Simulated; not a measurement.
InFe2H3 (P-3m1) at 2 levels of theory

One geometry, relaxed with PBE; plane waves with PAW potentials, scalar-relativistic. Gaps are the least over mesh and band path; pressure is positive in compression.

```cif
data_structure
_symmetry_space_group_name_H-M 'P 1'
_symmetry_Int_Tables_number 1
_cell_length_a 2.8461
_cell_length_b 2.8461
_cell_length_c 8.0182
_cell_angle_alpha 90.000
_cell_angle_beta 90.000
_cell_angle_gamma 120.000
_cell_volume 56.25
loop_
_atom_site_label
_atom_site_type_symbol
_atom_site_fract_x
_atom_site_fract_y
_atom_site_fract_z
_atom_site_occupancy
In1 In 0.00000 0.00000 0.00000 1
Fe1 Fe 0.33333 0.66667 0.37162 1
Fe2 Fe 0.66667 0.33333 0.62838 1
H1 H 0.33333 0.66667 0.71229 1
H2 H 0.66667 0.33333 0.28771 1
H3 H 0.00000 0.00000 0.50000 1
```

```csv
level,cutoff (eV),k mesh,gap (eV),pressure (GPa),largest moment (μB)
PBE,420,12×12×4,0,0.0,1.97
```

**Question.** What comes out on the same cell with r2SCAN?

**Answer.**
| level | cutoff (eV) | k mesh | gap (eV) | pressure (GPa) | largest moment (μB) |
| --- | --- | --- | --- | --- | --- |
| r2SCAN | 500 | 12×12×4 | 0 | 1.2 | 2.32 |

The state reached may not be the lowest one.

The structure comes from a generated guess; another structure or a mixture of phases may lie lower.

Run times: 4 of the runs behind this (inputs of 6 atoms; 1 unconverged or failed) lasted 91 s to 2.9 min of wall time each, on one thread of Arm Neoverse V1. For example: PBE cell relaxation, 2.2 min; r2SCAN single point, 2.9 min. Each time covers all that its run computed. The hosts were shared with other jobs. The program was a development build.
